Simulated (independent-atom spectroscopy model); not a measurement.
# X-ray reflectivity of Si₃N₄ / MgO

Simulated: specular X-ray reflectivity by Parratt recursion with Névot-Croce roughness and Henke factors; no beam divergence or background; θ is the grazing angle of incidence, not 2θ. Photon energy 8047.8 eV; layers from the top.

```csv
layer,density (g/cm³),thickness (nm),roughness of its top (nm)
Si₃N₄,2.84,1.83,0.6
MgO,3.58,substrate,0.61
```

(θ (°), log₁₀ R): (0.100, 0.00), (0.150, -0.01), (0.200, -0.01), (0.250, -0.02), (0.300, -0.77), (0.350, -1.32), (0.400, -1.70), (0.450, -2.00), (0.500, -2.26), (0.550, -2.50), (0.600, -2.72), (0.650, -2.92), (0.700, -3.12), (0.750, -3.30), (0.800, -3.48), (0.850, -3.65), (0.900, -3.81), (0.950, -3.97), (1.000, -4.12), (1.050, -4.26), (1.100, -4.40), (1.150, -4.53), (1.200, -4.64), (1.250, -4.75), (1.300, -4.86), (1.350, -4.95), (1.400, -5.04), (1.450, -5.12), (1.500, -5.20), (1.550, -5.28), (1.600, -5.35), (1.650, -5.43), (1.700, -5.50), (1.750, -5.58), (1.800, -5.66), (1.850, -5.73), (1.900, -5.82), (1.950, -5.90), (2.000, -5.99), (2.050, -6.08)

The reflectivity stays below one half from 0.3° on. Away from its ends the grid shows no minima deeper than 0.02 in log₁₀ R, and log₁₀ R is -6.1 at 2.05°.
